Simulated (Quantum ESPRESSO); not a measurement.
# Ti4O6NF: finding a planted mistake in a log

Computed values, not a measurement. The program is pw.x of Quantum ESPRESSO 7.5 (plane-wave density functional theory). The cell is made up: 12 atoms on a fluorite lattice, with randomly drawn elements, strain and displacements, not relaxed. PseudoDojo standard norm-conserving files (v0.5 for PBE, v0.4.1 for LDA and PBEsol) set the functional; there is no spin polarisation, spin-orbit coupling or dispersion term, and the masses in the input are unused placeholders.

Intended input:

```
&control calculation='scf', pseudo_dir='./dojo.nc.sr.pbe.v0_5.standard.upf', outdir='./o', disk_io='low', tprnfor=.true., tstress=.true. /
&system ibrav=0, nat=12, ntyp=4, nbnd=54, ecutwfc=84.00895049, nosym=.true., tot_charge=0,
 occupations='smearing', smearing='fd', degauss=0.0018374661
/
&electrons conv_thr=7.350e-09, electron_maxstep=60, /
ATOMIC_SPECIES
F 1.0 F.upf
N 1.0 N.upf
O 1.0 O.upf
Ti 1.0 Ti.upf
CELL_PARAMETERS angstrom
4.8865 -0.0125 -0.036
-0.0125 4.8799 0.0067
-0.036 0.0067 4.7732
ATOMIC_POSITIONS angstrom
Ti 0.0212 0.0122 -0.0033
Ti -0.0068 2.4729 2.3617
Ti 2.4551 0.0315 2.3506
Ti 2.4396 2.4494 -0.0397
O 1.2442 1.3108 1.2732
O 1.1833 1.2367 3.5228
O 1.2778 3.6769 1.2233
O 1.2201 3.739 3.5309
O 3.6299 1.2949 1.2017
O 3.6111 1.206 3.551
N 3.6664 3.7022 1.1542
F 3.6161 3.707 3.558
K_POINTS automatic
5 5 5 1 1 1
```

The log is shortened where brackets say so; the opening notice, blank lines, dates and the lines on written files are dropped, and the path of the files is cut. It prints rydbergs, bohrs and kilobars, and counts compression as positive stress. Where no state is partly filled, the Fermi energy that it prints is only some level between the filled and the empty states on the mesh, and need not lie in the true gap.

Log of the intended run:

```
     Program PWSCF v.7.5
     Parallel version (MPI & OpenMP), running on       4 processor cores
     Number of MPI processes:                 4
     Threads/MPI process:                     1
     [start-up lines left out]
     bravais-lattice index     =            0
     lattice parameter (alat)  =       9.2344  a.u.
     unit-cell volume          =     768.0461 (a.u.)^3
     number of atoms/cell      =           12
     number of atomic types    =            4
     number of electrons       =        96.00
     number of Kohn-Sham states=           54
     kinetic-energy cutoff     =      84.0090  Ry
     charge density cutoff     =     336.0358  Ry
     scf convergence threshold =      7.3E-09
     mixing beta               =       0.7000
     number of iterations used =            8  plain     mixing
     Exchange-correlation= PBE
                           (   1   4   3   4   0   0   0)
     [axes and pseudopotential details left out]
   Cartesian axes
     site n.     atom                  positions (alat units)
         1        Ti     tau(   1) = (   0.0043384   0.0024966  -0.0006753  )
         2        Ti     tau(   2) = (  -0.0013915   0.5060523   0.4832965  )
         3        Ti     tau(   3) = (   0.5024098   0.0064461   0.4810250  )
         4        Ti     tau(   4) = (   0.4992379   0.5012433  -0.0081242  )
         5        O      tau(   5) = (   0.2546121   0.2682411   0.2605467  )
         6        O      tau(   6) = (   0.2421496   0.2530773   0.7209031  )
         7        O      tau(   7) = (   0.2614880   0.7524380   0.2503352  )
         8        O      tau(   8) = (   0.2496803   0.7651461   0.7225607  )
         9        O      tau(   9) = (   0.7428199   0.2649873   0.2459150  )
        10        O      tau(  10) = (   0.7389727   0.2467949   0.7266739  )
        11        N      tau(  11) = (   0.7502893   0.7576154   0.2361946  )
        12        F      tau(  12) = (   0.7399959   0.7585976   0.7281064  )
     number of k points=    63  Fermi-Dirac smearing, width (Ry)=  0.0018
                       cart. coord. in units 2pi/alat
        k(    1) = (   0.1010183   0.1002556   0.1029979), wk =   0.0320000
        k(    2) = (   0.1025262   0.0999784   0.3077633), wk =   0.0320000
     [further k points left out]
     Dense  grid:    79875 G-vectors     FFT dimensions: (  54,  54,  54)
     Estimated max dynamical RAM per process >     256.77 MB
     Estimated total dynamical RAM >     968.56 MB
     Initial potential from superposition of free atoms
     starting charge      95.9936, renormalised to      96.0000
     Starting wfcs are   72 randomized atomic wfcs
     total cpu time spent up to now is        3.2 secs
     per-process dynamical memory:   206.3 Mb
     Self-consistent Calculation
     iteration #  1     ecut=    84.01 Ry     beta= 0.70
     Davidson diagonalization with overlap
     ethr =  1.00E-02,  avg # of iterations =  2.0
     total cpu time spent up to now is        8.1 secs
     total energy              =    -740.84930826 Ry
     estimated scf accuracy    <       6.33885352 Ry
     iteration #  2     ecut=    84.01 Ry     beta= 0.70
     Davidson diagonalization with overlap
     ethr =  6.60E-03,  avg # of iterations =  8.4
     total cpu time spent up to now is       18.6 secs
     total energy              =    -732.53988091 Ry
     estimated scf accuracy    <      91.20649523 Ry
     [iterations 3 to 20 left out]
     iteration # 21     ecut=    84.01 Ry     beta= 0.70
     Davidson diagonalization with overlap
     ethr =  1.33E-10,  avg # of iterations =  4.5
     total cpu time spent up to now is      147.2 secs
     total energy              =    -744.39477535 Ry
     estimated scf accuracy    <       0.00000004 Ry
     iteration # 22     ecut=    84.01 Ry     beta= 0.70
     Davidson diagonalization with overlap
     ethr =  4.54E-11,  avg # of iterations =  5.3
     total cpu time spent up to now is      154.0 secs
     End of self-consistent calculation
     [lines on levels left out]
     the Fermi energy is    12.6038 ev
!    total energy              =    -744.39477536 Ry
     estimated scf accuracy    <          4.7E-09 Ry
     smearing contrib. (-TS)   =      -0.00000000 Ry
     internal energy E=F+TS    =    -744.39477536 Ry
     The total energy is F=E-TS. E is the sum of the following terms:
     one-electron contribution =    -187.58284603 Ry
     hartree contribution      =     148.23666068 Ry
     xc contribution           =    -137.17419370 Ry
     ewald contribution        =    -567.87439631 Ry
     convergence has been achieved in  22 iterations
     Forces acting on atoms (cartesian axes, Ry/au):
     atom    1 type  4   force =     0.02318763    0.02080189    0.08473636
     atom    2 type  4   force =     0.02876722   -0.02301706   -0.08175946
     atom    3 type  4   force =    -0.02880709    0.03292152   -0.08054456
     atom    4 type  4   force =    -0.02809707   -0.02879454    0.08917207
     atom    5 type  3   force =    -0.01909718   -0.02516742   -0.06629106
     atom    6 type  3   force =    -0.00695176    0.02567558    0.05875079
     atom    7 type  3   force =    -0.02721870    0.01125940   -0.03856472
     atom    8 type  3   force =    -0.02262423   -0.01669095    0.04490312
     atom    9 type  3   force =     0.02081586   -0.00849992   -0.02206022
     atom   10 type  3   force =     0.01433335    0.01682552    0.02549994
     atom   11 type  2   force =     0.02783944    0.01953981   -0.00866541
     atom   12 type  1   force =     0.01785253   -0.02485382   -0.00517686
     Total force =     0.230659     Total SCF correction =     0.000257
     Computing stress (Cartesian axis) and pressure
          total   stress  (Ry/bohr**3)                   (kbar)     P=       18.64
  -0.00016220   0.00002519   0.00003811          -23.86        3.71        5.61
   0.00002519  -0.00010479  -0.00001431            3.71      -15.42       -2.10
   0.00003811  -0.00001431   0.00064705            5.61       -2.10       95.18
     init_run     :      3.02s CPU      3.13s WALL (       1 calls)
     electrons    :    150.44s CPU    150.77s WALL (       1 calls)
     forces       :      1.12s CPU      1.13s WALL (       1 calls)
     stress       :      3.68s CPU      3.68s WALL (       1 calls)
     [timing details left out]
     PWSCF        :   2m38.36s CPU   2m38.83s WALL
     JOB DONE.
```

A second run was made from an input with one planted mistake. Its log:

```
     Program PWSCF v.7.5
     Parallel version (MPI & OpenMP), running on       4 processor cores
     Number of MPI processes:                 4
     Threads/MPI process:                     1
     [start-up lines left out]
     bravais-lattice index     =            0
     lattice parameter (alat)  =       9.2872  a.u.
     unit-cell volume          =     781.2585 (a.u.)^3
     number of atoms/cell      =           12
     number of atomic types    =            4
     number of electrons       =        96.00
     number of Kohn-Sham states=           54
     kinetic-energy cutoff     =      84.0090  Ry
     charge density cutoff     =     336.0358  Ry
     scf convergence threshold =      7.3E-09
     mixing beta               =       0.7000
     number of iterations used =            8  plain     mixing
     Exchange-correlation= PBE
                           (   1   4   3   4   0   0   0)
     [axes and pseudopotential details left out]
   Cartesian axes
     site n.     atom                  positions (alat units)
         1        Ti     tau(   1) = (   0.0043341   0.0025028  -0.0006715  )
         2        Ti     tau(   2) = (  -0.0013836   0.5060484   0.4832996  )
         3        Ti     tau(   3) = (   0.5024062   0.0064502   0.4810207  )
         4        Ti     tau(   4) = (   0.4992319   0.5012464  -0.0081188  )
         5        O      tau(   5) = (   0.2546113   0.2682443   0.2605529  )
         6        O      tau(   6) = (   0.2421382   0.2530649   0.7209003  )
         7        O      tau(   7) = (   0.2614889   0.7524393   0.2503383  )
         8        O      tau(   8) = (   0.2496872   0.7651363   0.7225484  )
         9        O      tau(   9) = (   0.7428148   0.2649887   0.2459025  )
        10        O      tau(  10) = (   0.7389691   0.2467978   0.7266587  )
        11        N      tau(  11) = (   0.7502824   0.7576076   0.2361966  )
        12        F      tau(  12) = (   0.7399864   0.7585843   0.7281034  )
     number of k points=    63  Fermi-Dirac smearing, width (Ry)=  0.0018
                       cart. coord. in units 2pi/alat
        k(    1) = (   0.1010188   0.1002583   0.1029998), wk =   0.0320000
        k(    2) = (   0.1025264   0.0999826   0.3077674), wk =   0.0320000
     [further k points left out]
     Dense  grid:    81275 G-vectors     FFT dimensions: (  60,  60,  54)
     Estimated max dynamical RAM per process >     263.44 MB
     Estimated total dynamical RAM >     994.23 MB
     Initial potential from superposition of free atoms
     starting charge      95.9936, renormalised to      96.0000
     Starting wfcs are   72 randomized atomic wfcs
     total cpu time spent up to now is        3.5 secs
     per-process dynamical memory:   218.4 Mb
     Self-consistent Calculation
     iteration #  1     ecut=    84.01 Ry     beta= 0.70
     Davidson diagonalization with overlap
     ethr =  1.00E-02,  avg # of iterations =  2.0
     total cpu time spent up to now is        8.5 secs
     total energy              =    -740.79878531 Ry
     estimated scf accuracy    <       6.39857922 Ry
     iteration #  2     ecut=    84.01 Ry     beta= 0.70
     Davidson diagonalization with overlap
     ethr =  6.67E-03,  avg # of iterations =  9.0
     total cpu time spent up to now is       19.4 secs
     total energy              =    -732.16366851 Ry
     estimated scf accuracy    <      95.97664173 Ry
     [iterations 3 to 17 left out]
     iteration # 18     ecut=    84.01 Ry     beta= 0.70
     Davidson diagonalization with overlap
     ethr =  3.95E-10,  avg # of iterations =  5.6
     total cpu time spent up to now is      132.6 secs
     total energy              =    -744.39467466 Ry
     estimated scf accuracy    <       0.00000005 Ry
     iteration # 19     ecut=    84.01 Ry     beta= 0.70
     Davidson diagonalization with overlap
     ethr =  5.43E-11,  avg # of iterations =  5.7
     total cpu time spent up to now is      140.0 secs
     End of self-consistent calculation
     [lines on levels left out]
     the Fermi energy is    12.2947 ev
!    total energy              =    -744.39467467 Ry
     estimated scf accuracy    <          6.4E-09 Ry
     smearing contrib. (-TS)   =      -0.00000000 Ry
     internal energy E=F+TS    =    -744.39467467 Ry
     The total energy is F=E-TS. E is the sum of the following terms:
     one-electron contribution =    -192.27985831 Ry
     hartree contribution      =     149.56728330 Ry
     xc contribution           =    -137.02740002 Ry
     ewald contribution        =    -564.65469964 Ry
     convergence has been achieved in  19 iterations
     Forces acting on atoms (cartesian axes, Ry/au):
     atom    1 type  4   force =     0.02232732    0.01986048    0.08221153
     atom    2 type  4   force =     0.02961304   -0.02396492   -0.08164902
     atom    3 type  4   force =    -0.02885390    0.03275731   -0.07872169
     atom    4 type  4   force =    -0.02748972   -0.02870436    0.08812856
     atom    5 type  3   force =    -0.01856932   -0.02407516   -0.06368394
     atom    6 type  3   force =    -0.00683906    0.02535456    0.05696268
     atom    7 type  3   force =    -0.02610804    0.01115673   -0.03702935
     atom    8 type  3   force =    -0.02186457   -0.01609583    0.04342346
     atom    9 type  3   force =     0.01992956   -0.00745646   -0.02073383
     atom   10 type  3   force =     0.01332664    0.01562468    0.02457390
     atom   11 type  2   force =     0.02748650    0.01912536   -0.00855232
     atom   12 type  1   force =     0.01704156   -0.02358237   -0.00492999
     Total force =     0.225625     Total SCF correction =     0.000111
     Computing stress (Cartesian axis) and pressure
          total   stress  (Ry/bohr**3)                   (kbar)     P=      -21.26
  -0.00042603   0.00002277   0.00003442          -62.67        3.35        5.06
   0.00002277  -0.00036952  -0.00001166            3.35      -54.36       -1.72
   0.00003442  -0.00001166   0.00036205            5.06       -1.72       53.26
     init_run     :      3.36s CPU      3.47s WALL (       1 calls)
     electrons    :    136.23s CPU    136.50s WALL (       1 calls)
     forces       :      1.14s CPU      1.15s WALL (       1 calls)
     stress       :      3.74s CPU      3.75s WALL (       1 calls)
     [timing details left out]
     PWSCF        :   2m24.57s CPU   2m24.98s WALL
     JOB DONE.
```

Question: what was wrong in the second input?

Answer: the cell and the positions are scaled by a wrong factor. The input lines that differ, file-writing options aside:

```
- 4.8865 -0.0125 -0.036
+ 4.9144 -0.0126 -0.0362
- -0.0125 4.8799 0.0067
+ -0.0126 4.9077 0.0067
- -0.036 0.0067 4.7732
+ -0.0362 0.0067 4.8004
- Ti 0.0212 0.0122 -0.0033
+ Ti 0.0213 0.0123 -0.0033
- Ti -0.0068 2.4729 2.3617
+ Ti -0.0068 2.487 2.3752
- Ti 2.4551 0.0315 2.3506
+ Ti 2.4691 0.0317 2.364
- Ti 2.4396 2.4494 -0.0397
+ Ti 2.4535 2.4634 -0.0399
- O 1.2442 1.3108 1.2732
+ O 1.2513 1.3183 1.2805
- O 1.1833 1.2367 3.5228
+ O 1.19 1.2437 3.5429
- O 1.2778 3.6769 1.2233
+ O 1.2851 3.6979 1.2303
- O 1.2201 3.739 3.5309
+ O 1.2271 3.7603 3.551
- O 3.6299 1.2949 1.2017
+ O 3.6506 1.3023 1.2085
- O 3.6111 1.206 3.551
+ O 3.6317 1.2129 3.5712
- N 3.6664 3.7022 1.1542
+ N 3.6873 3.7233 1.1608
- F 3.6161 3.707 3.558
+ F 3.6367 3.7281 3.5783
```

|  | intended run | run with the mistake |
| --- | --- | --- |
| free energy (eV) | -10128.007 | -10128.006 |
| smearing term -TS (eV) | 0.0000 | 0.0000 |
| pressure (GPa) | 1.86 | -2.13 |
| largest force component (eV/Å) | 2.293 | 2.266 |
| largest change of a force component (eV/Å) |  | 0.067 |
| iterations | 22 | 19 |

For scale, a rerun of the intended cell at a cutoff of 1437 eV and k mesh 7 x 7 x 7 moved values by no more than 0.002 eV in energy, 0.05 GPa in stress and 0.006 eV/Å in force.